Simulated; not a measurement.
Input:

Input:
```yaml
crystal:
  lattice:
    - [2.3372095973, 3.7565728762, 0.0]
    - [-2.3372095973, 3.7565728762, 0.0]
    - [-1.8512716334, 0.0, 2.3274409985]
  atoms:
    - { symbol: I, position: [0.5, 0.5, 0.5] }
kpoints:
  mp_grid: { grid: [12, 12, 17] }
hamiltonian:
  xc: r2scan
  dispersion: d4
  pseudopotentials: { kind: paw }
scf:
  occupations: { method: gaussian, width: 0.05 }
relax:
  f_tol: 0.01
  max_steps: 60
  cell: { stress_tol: 0.004 }
output: { eigenvalues: true }
```

Output (shortened):

```
Pseudopotential: I, paw, valence charge 17
Functional definition: r2SCAN
Crystal: 1 atoms, lattice volume = 40.869 Å³
Basis set: ecut = 500 eV, 1047 PW (Γ), exchange–correlation on 144×144×96 points (64 copies of the dense FFT grid, shifted against one another)
Bands: 13, of which v1, the nominal top of the filled ones, is band 9 counted from 1 (8 counted from 0)
Symmetry: 4 space group operations
Space group: C2/m (ITA 12), of the structure as read, at distance tolerance 3.4e-5 Å
k-points: 667 of 2448
SCF 1 converged in 7 iterations: F = -7528.038736 eV  dr2 = 7.26e-9
relax step   1: F+E_penalty+E_count = -7528.03873647 eV  Δ(F+E_penalty+E_count) = +0.000e0 eV  max|allowed force component| = 0.000e0 eV/Å  Δτ_max = 0.0000 Å  P = -0.107 GPa  Ω = 40.869 Å³  (7 SCF iters, dr2 threshold 1.00e-7 eV, accepted)
Crystal: 1 atoms, lattice volume = 40.921 Å³
Basis set: ecut = 500 eV, 1039 PW (Γ), exchange–correlation on 144×144×96 points (64 copies of the dense FFT grid, shifted against one another)
SCF 2 converged in 5 iterations: F = -7528.042554 eV  dr2 = 7.49e-8
relax step   2: F+E_penalty+E_count = -7528.04255416 eV  Δ(F+E_penalty+E_count) = -3.818e-3 eV  max|allowed force component| = 0.000e0 eV/Å  Δτ_max = 0.0000 Å  P = +0.088 GPa  Ω = 40.921 Å³  energy of the carried Pulay correction = -1.269e-5 eV  (5 SCF iters, …
Crystal: 1 atoms, lattice volume = 41.921 Å³
Basis set: ecut = 500 eV, 1043 PW (Γ), exchange–correlation on 144×144×96 points (64 copies of the dense FFT grid, shifted against one another)
SCF 3 converged in 6 iterations: F = -7528.051550 eV  dr2 = 3.21e-8
relax step   3: F+E_penalty+E_count = -7528.05154995 eV  Δ(F+E_penalty+E_count) = -8.996e-3 eV  max|allowed force component| = 0.000e0 eV/Å  Δτ_max = 0.0000 Å  P = +0.341 GPa  Ω = 41.921 Å³  energy of the carried Pulay correction = -1.766e-4 eV  (6 SCF iters, …
Crystal: 1 atoms, lattice volume = 45.123 Å³
Basis set: ecut = 500 eV, 1153 PW (Γ), exchange–correlation on 144×144×96 points (64 copies of the dense FFT grid, shifted against one another)
SCF 4 converged in 6 iterations: F = -7528.029795 eV  dr2 = 2.13e-8
relax step   4: F+E_penalty+E_count = -7528.02979524 eV  Δ(F+E_penalty+E_count) = +2.175e-2 eV  max|allowed force component| = 0.000e0 eV/Å  Δτ_max = 0.0000 Å  P = -1.727 GPa  Ω = 45.123 Å³  energy of the carried Pulay correction = -6.190e-4 eV  (6 SCF iters, …
Crystal: 1 atoms, lattice volume = 42.387 Å³
Basis set: ecut = 500 eV, 1051 PW (Γ), exchange–correlation on 144×144×96 points (64 copies of the dense FFT grid, shifted against one another)
SCF 5 converged in 11 iterations: F = -7528.052081 eV  dr2 = 1.12e-14
relax step   5: F+E_penalty+E_count = -7528.05208082 eV  Δ(F+E_penalty+E_count) = -5.309e-4 eV  max|allowed force component| = 0.000e0 eV/Å  Δτ_max = 0.0000 Å  P = -0.072 GPa  Ω = 42.387 Å³  energy of the carried Pulay correction = -2.427e-4 eV  (11 SCF iters, accepted)
Crystal: 1 atoms, lattice volume = 42.277 Å³
SCF 6 converged in 4 iterations: F = -7528.052129 eV  dr2 = 1.95e-9
relax step   6: F+E_penalty+E_count = -7528.05212913 eV  Δ(F+E_penalty+E_count) = -4.831e-5 eV  max|allowed force component| = 0.000e0 eV/Å  Δτ_max = 0.0000 Å  P = -0.007 GPa  Ω = 42.277 Å³  energy of the carried Pulay correction = -2.269e-4 eV  (4 SCF iters, …
Crystal: 1 atoms, lattice volume = 42.279 Å³
SCF 7 converged in 4 iterations: F = -7528.052146 eV  dr2 = 2.82e-9
relax step   7: F+E_penalty+E_count = -7528.05214636 eV  Δ(F+E_penalty+E_count) = -1.724e-5 eV  max|allowed force component| = 0.000e0 eV/Å  Δτ_max = 0.0000 Å  P = -0.002 GPa  Ω = 42.279 Å³  energy of the carried Pulay correction = -2.273e-4 eV  (4 SCF iters, …
Crystal: 1 atoms, lattice volume = 42.273 Å³
SCF 8 converged in 5 iterations: F = -7528.052151 eV  dr2 = 1.85e-11
relax step   8: F+E_penalty+E_count = -7528.05215106 eV  Δ(F+E_penalty+E_count) = -4.692e-6 eV  max|allowed force component| = 0.000e0 eV/Å  Δτ_max = 0.0000 Å  P =  0.000 GPa  Ω = 42.273 Å³  energy of the carried Pulay correction = -2.264e-4 eV  (5 SCF iters, …
Crystal: 1 atoms, lattice volume = 42.271 Å³
SCF 9 converged in 5 iterations: F = -7528.052152 eV  dr2 = 7.65e-12
relax step   9: F+E_penalty+E_count = -7528.05215193 eV  Δ(F+E_penalty+E_count) = -8.774e-7 eV  max|allowed force component| = 0.000e0 eV/Å  Δτ_max = 0.0000 Å  P = +0.000 GPa  Ω = 42.271 Å³  energy of the carried Pulay correction = -2.262e-4 eV  (5 SCF iters, …
Crystal: 1 atoms, lattice volume = 42.271 Å³
SCF 10 converged in 8 iterations: F = -7528.052459 eV  dr2 = 8.70e-14
relax step  10: F+E_penalty+E_count = -7528.05245874 eV  Δ(F+E_penalty+E_count) = -3.068e-4 eV  max|allowed force component| = 0.000e0 eV/Å  Δτ_max = 0.0000 Å  P = +0.003 GPa  Ω = 42.271 Å³  stress off target by 7.97e-3 GPa  SCF on the basis re-selected at …
Crystal: 1 atoms, lattice volume = 42.282 Å³
SCF 11 converged in 4 iterations: F = -7528.052458 eV  dr2 = 6.22e-11
relax step  11: F+E_penalty+E_count = -7528.05245755 eV  Δ(F+E_penalty+E_count) = +1.197e-6 eV  max|allowed force component| = 0.000e0 eV/Å  Δτ_max = 0.0000 Å  P =  0.000 GPa  Ω = 42.282 Å³  energy of the carried Pulay correction = -1.467e-6 eV  (4 SCF iters, …
Crystal: 1 atoms, lattice volume = 42.282 Å³
SCF 12 converged in 7 iterations: F = -7528.052459 eV  dr2 = 2.06e-14
relax step  12: F+E_penalty+E_count = -7528.05245901 eV  Δ(F+E_penalty+E_count) = -1.465e-6 eV  max|allowed force component| = 0.000e0 eV/Å  Δτ_max = 0.0000 Å  P =  0.000 GPa  Ω = 42.282 Å³  stress off target by 2.08e-3 GPa  SCF on the basis re-selected at …
SCF converged after 7 iterations
Stability not checked: this state was not tested for a lower state beside it, because too few of the mixer's solves of this state at the end of the SCF gave a …
Free energy (F): -7528.052459 eV
Harris-Foulkes:  -7528.052459 eV  (|F-HF|=9.09e-13)
Internal energy: -7528.052192 eV  (E = F + TS)
E sigma→0 (E₀):  -7528.052326 eV
Entropy (-TS):   -0.000267 eV (-0.267 meV/atom)
Fermi energy:    4.704407 eV
--- Per-component energies (eV) ---
  E_band       = -412.713432
  E_kinetic    = 188.042006
  E_local      = -2042.148292  (includes V_loc(G=0)·N_el)
  E_nonlocal   = -91.878116
  E_hartree    = 1044.317061
  E_xc         = -120.435235
  E_vxc        = -139.143681  (∫ρ·V_xc dr)
  E_paw        = -4836.991163  (= ΣΔE_a)
  E_vpaw       = -424.445301  (= ΣTr[D̂ρ^β])
  E_aug_tail   = -0.000030  (compensation charges beyond the density's cutoff)
  E_vtau       = 8.225855  (kinetic-family band-sum trace: ∫τ·v_τ [+ j·A + Jᵃ·Aᵃ] dr)
  E_ewald      = -1668.911798
  E_disp       = -0.119678  (pairwise vdW)
  E_core_change = 0.073053  (= ΣΔE_core)
  E_smearing   = -0.000267  (= −TS)
  E_closure    = 0.000000  (closes the sum)
  Σ components = -7528.052459   (vs F -7528.052459, Δ=0.00e0)
--- Forces (eV/Å), atoms counted from 1 ---
  atom   1  I      0.00000000     0.00000000     0.00000000
  max |Σ_I F_I| component: 0.00e0 eV/Å
--- Stress (GPa, compression-positive) ---
       -0.000438       0.000000       0.001293
        0.000000       0.000056       0.000000
        0.001293       0.000000      -0.001062
  P = ⅓ Tr σ = -0.0005 GPa (-0.005 kbar)
--- Band table (eV; the first three rows and the last of 667) ---
  k-point 0: bands = ["-41.2473", "-41.1173", "-41.0410", "-40.8060", "-40.8023", "-9.3022", "3.2191", "3.6085", "8.6276", "9.8916", "12.9266", "14.3922", "16.0318"]
  k-point 1: bands = ["-41.2440", "-41.1182", "-41.0419", "-40.8059", "-40.8022", "-9.2322", "3.2595", "3.5372", "8.0536", "10.0803", "13.1020", "14.1114", "16.7060"]
  k-point 2: bands = ["-41.2346", "-41.1207", "-41.0444", "-40.8057", "-40.8017", "-9.0245", "3.3646", "3.3762", "6.7487", "10.5743", "13.6303", "13.6643", "17.5127"]
  k-point 666: bands = ["-41.1502", "-41.1432", "-41.0664", "-40.8041", "-40.7974", "-6.1482", "-0.6321", "3.2433", "4.4617", "10.1043", "11.5931", "16.6703", "17.2468"]
--- Relaxed structure (10 steps of the walk, 9 accepted, 2 SCFs on fresh bases) ---
  F+E_penalty+E_count = -7528.05245901 eV   max|allowed force component| = 0.000e0 eV/Å   (the final SCF, on the basis selected at the relaxed cell)
  cell:  # Å, volume = 42.2815 Å³
    - [2.4313534915295074, 3.7183743943799294, 0.08892289395633518]
    - [-2.4313534915295074, 3.7183743943799294, -0.08892289395633518]
    - [-1.8372904875532197, -1.2486263460204677e-17, 2.271207867033373]
  atoms:
    - { symbol: I, position: [0.5, 0.5, 0.5] }
```

Cost: very roughly 8 core-minutes on shared cores.

Space group C2/m as run, with a cell close to the higher symmetry Immm. The workflow started from a Materials Project entry (that database holds measured and hypothetical structures alike); the Crystallography Open Database copy checked does not list it. It is not the phase usual at ambient conditions (space group No. 64). The cell was relaxed with r²SCAN+D4 under the symmetry of its start; whether a distortion lowers the energy is not shown. Scalar-relativistic: spin–orbit coupling is off unless named, which matters more the heavier the elements.

Potentials: the later of the program's two PAW sets.

The program is a plane-wave DFT code.
